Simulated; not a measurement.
The relaxed structure here is a generated cell of Sr: the first start was made by placing the elements on the sites of a structure type, and the end was not matched to a known phase here, so it may be hypothetical. Known forms of Sr include space group No. 225.

The end point of a relaxation of Sr. Level of theory: r2SCAN (plane waves to 500 eV, PAW, scalar-relativistic).

```cif
data_Sr2
_chemical_formula_sum 'Sr2'
_space_group_name_H-M_alt 'P 1'
_space_group_IT_number 1
_cell_length_a 5.63015
_cell_length_b 5.63015
_cell_length_c 5.63015
_cell_angle_alpha 97.346
_cell_angle_beta 97.346
_cell_angle_gamma 138.096
loop_
_space_group_symop_operation_xyz
  'x, y, z'
loop_
_atom_site_label
_atom_site_type_symbol
_atom_site_fract_x
_atom_site_fract_y
_atom_site_fract_z
_atom_site_occupancy
Sr1 Sr 0.75000 0.25000 0.50000 1
Sr2 Sr 0.00000 0.00000 0.00000 1
```

Question: Find the space group and the Wyckoff positions (tolerance 0.01 Å).

Answer: Space group I4₁/amd, origin choice 1 (No. 141); a = 7.4358 Å, b = 7.4358 Å, c = 4.0265 Å, α = 90.00°, β = 90.00°, γ = 90.00°

| atom | site | symmetry | x | y | z |
|---|---|---|---|---|---|
| Sr | 4a | -4m2 | 0.0000 | 0.0000 | 0.0000 |

This is the AFLOW prototype A_tI4_141_a (A5, as in Sn).

Question: Give the shortest distances between elements (the closest pairs, up to four, under 3.6 Å).

Answer: None lies under 3.6 Å; the shortest Sr–Sr distance is 3.85 Å.

```json
{
 "volume_per_atom": "55.66 Å³",
 "density": "2.61 g/cm³",
 "band_gap": "zero (metallic)",
 "Density of states at the Fermi level": "about 1.7 states/eV/atom (0.05 eV Fermi–Dirac broadening, 13×13×13 k-mesh)"
}
```

No spin polarisation in the result.

The run could not lower the symmetry of its start; a shaken copy of this end point relaxes with r2SCAN to I4/mmm (No. 139) at a tolerance of 0.01 Å, Fm-3m (No. 225) at 0.1 Å, 0.25 eV/atom lower.
